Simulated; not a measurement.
**A decomposition energy, worked out: V3Se4F**

The calculation used an electronic-structure code, DFT PBE, scalar-relativistic, plane waves, PAW. All cells share a 420 eV cutoff and Γ-centred k meshes spaced about 0.3 Å⁻¹ or finer (0.25 for metals, 2π included). Spin is collinear.

Energies over the elements count from the elements' standard structures at the same level (F₂ as a molecule), with no fitted energy shifts.

Temperature and zero-point effects are left out. In such compounds of V a zero gap at this level may well be an artefact, since no Hubbard U is applied. The reference form of Se is held partly by dispersion forces, which this level lacks. The magnetic state reached may not be the lowest.

A trial structure of V3Se4F (reached from: CrFe3Sb4 type (P-3m1); relaxed: space group P-3m1 (No. 164), a = 4.022 Å, c = 10.669 Å) has a formation energy of -0.666 eV/atom. At its composition the lowest mixture among the elements and 12 reference phases computed alike (others may be missing) consists of these:

| phase | source | ΔE_f (eV/atom) |
| --- | --- | --- |
| VF3 (R-3c) | COD | -2.877 |
| V5Se8 (C2/m) | Materials Project | -0.727 |
| V3Se4 (Cm) | Materials Project | -0.734 |

Task: Write the balanced decomposition and find its energy per atom, per formula unit and per mole of formula units.

Result: Balancing V, Se and F gives 3 V3Se4F → VF3 + V5Se8 + V3Se4. The left side holds 24 atoms, and the products take 4/24 (VF3), 13/24 (V5Se8) and 7/24 (V3Se4) of them. The mixture therefore lies at 4/24 × (-2.877) + 13/24 × (-0.727) + 7/24 × (-0.734) = -1.087 eV/atom. The reaction energy is -1.087 − (-0.666) = -0.421 eV/atom. Times 8 atoms that is -3.368 eV per V3Se4F, and times 96.485 it is -325 kJ per mole of V3Se4F. Decomposition is downhill, so the trial structure is unstable against this mixture.
